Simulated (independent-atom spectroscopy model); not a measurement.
# Electron backscattering and penetration of EuAlAg₄

Material: EuAlAg₄, density 8.074 g/cm³ (from a DFT-relaxed cell). Monte Carlo simulation with 6000 electron tracks, free-atom Dirac elastic cross sections and the Joy-Luo stopping power; no straggling, secondaries or channelling.

Beam tilt 0° from the normal.

| beam (keV) | backscatter coefficient | mean exit energy / beam energy | depth holding 99 % of tracks (nm) | median deposition depth (nm) | radius holding 90 % of exits (nm) |
| --- | --- | --- | --- | --- | --- |
| 7 | 0.39 | 0.73 | 230 | 66 | 120 |
| 15 | 0.39 | 0.73 | 740 | 220 | 390 |
| 20 | 0.39 | 0.73 | 1200 | 340 | 620 |

Run: 1.4 s of CPU time on 1 thread of Intel(R) Xeon(R) Processor @ 2.60GHz (shared host), peak memory 0.87 GiB.
